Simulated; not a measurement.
## Cd, single run

input.yaml:

```yaml
crystal:
  lattice:
    - [1.87939131, 3.24250258, 0.01104429]
    - [-1.89745187, 3.25292965, 0.00994198]
    - [0.00179012, 0.01967318, 6.11356861]
  atoms:
    - { symbol: Cd, position: [0.385268, 0.126578, 0.180523] }
    - { symbol: Cd, position: [0.625153, 0.723408, 0.839916] }
kpoints:
  mp_grid: { grid: [6, 6, 3], shift: [0.5, 0.5, 0.5] }
magnetization:
  spin_polarized: false
scf:
  occupations: { method: fermi_dirac, width: 0.0798 }
  eigensolver: { kind: davidson }
hamiltonian:
  pseudopotentials: { kind: paw }
  xc: r2scan
basis:
  ecutwfc: 500
output:
  forces: true
  stress: true
  eigenvalues: true
```

Run with:

```bash
dft run input.yaml --threads 1 --pin off --max-ram 2560MiB --backend cpu --events-out ev --progress --plain --runs-dir out
```

Origin of the cell: a known structure type with other elements, at an estimated volume, so it need not be a known compound.

Output (shortened):

```
Pseudopotentials: kind: paw
Pseudopotential: Cd, paw, valence charge 20, recommended cutoff 500 eV (meta_gga), Cd.paw
Functional definition: r2SCAN
  exchange = r2scan_x(k0 = k0, k1 = k1, a1 = a1)
  correlation = r2scan_c
Crystal: 2 atoms, lattice volume = 74.988 Å³
Basis set: ecut = 500 eV, 1879 PW (Γ), exchange–correlation on 120×120×180 points (64 copies of the dense FFT grid, shifted against one another)
Bands: 24, of which v1, the nominal top of the filled ones, is band 20 counted from 1 (19 counted from 0)
Symmetry: 2 space group operations
Space group: P-1 (ITA 2), of the structure as read, at distance tolerance 4.2e-5 Å
k-points: 54 of 108
[… 3 lines left out …]
Initial density: superposition of atomic densities (neutral atoms: chi_scale 0, normalization atom), corrected by the library's trained network
Functional: x = r2scan, c = r2scan; τ floored in thin density (d = 2e-4 eV/Å³)
SCF iter   1: F=—  HF=-16534.889218 eV  Δρ=5.10e-3  dr2=1.53e-2  dr2_τ=6.57e-3
SCF iter   2: F=—  HF=-16534.899858 eV  Δρ=3.37e-3  dr2=6.74e-3  dr2_τ=4.07e-4  defer=3
SCF iter   3: F=—  HF=-16534.898136 eV  Δρ=1.17e-3  dr2=8.78e-4  dr2_τ=2.89e-5
SCF iter   4: F=—  HF=-16534.898078 eV  Δρ=2.37e-4  dr2=6.51e-5  dr2_τ=3.39e-6
SCF iter   5: F=—  HF=-16534.898120 eV  Δρ=1.20e-4  dr2=9.78e-6  dr2_τ=1.19e-6
SCF iter   6: F=—  HF=-16534.898126 eV  Δρ=1.92e-5  dr2=3.59e-7  dr2_τ=1.30e-8
SCF iter   7: F=-16534.898127 eV  HF=-16534.898127 eV  Δρ=4.84e-6  dr2=3.22e-8  dr2_τ=1.48e-9
SCF 1 converged in 7 iterations: F = -16534.898127 eV  dr2 = 3.22e-8
SCF converged after 7 iterations
Free energy (F): -16534.898127 eV
Harris-Foulkes:  -16534.898127 eV  (|F-HF|=2.90e-9)
Internal energy: -16534.879894 eV  (E = F + TS)
E sigma→0 (E₀):  -16534.889010 eV
Entropy (-TS):   -0.018232 eV (-9.116 meV/atom)
Fermi energy:    6.588655 eV
--- Per-component energies (eV) ---
  E_band       = -1138.214314
  E_kinetic    = 1010.999194
  E_local      = -8481.985467  (includes V_loc(G=0)·N_el)
  E_nonlocal   = 65.612607
  E_hartree    = 3921.541334
  E_xc         = -335.162470
  E_vxc        = -491.145963  (∫ρ·V_xc dr)
  E_paw        = -8210.457097  (= ΣΔE_a)
  E_vpaw       = -1120.478662  (= ΣTr[D̂ρ^β])
  E_aug_tail   = 0.000012  (compensation charges beyond the density's cutoff)
  E_vtau       = 35.709350  (kinetic-family band-sum trace: ∫τ·v_τ [+ j·A + Jᵃ·Aᵃ] dr)
  E_ewald      = -4504.298465
  E_core_change = -1.129541  (= ΣΔE_core)
  E_smearing   = -0.018232  (= −TS)
  Σ components = -16534.898127   (vs F -16534.898127, Δ=0.00e0)
--- Forces (eV/Å), atoms counted from 1 ---
  atom   1  Cd    -1.204719     0.546896     1.911256
  atom   2  Cd     1.204719    -0.546896    -1.911256
  max |Σ_I F_I| component: 0.00e0 eV/Å
--- Stress (GPa, compression-positive) ---
       -0.588286      -1.229339      -5.535225
       -1.229339      -3.841809       2.506834
       -5.535224       2.506833       5.469462
  P = ⅓ Tr σ = 0.3465 GPa (3.465 kbar)
```

Caveats: the k mesh is coarse if the cell is a metal.

It ran for 16 s of wall time on 1 CPU thread(s) of a shared host, from the program's own first density.
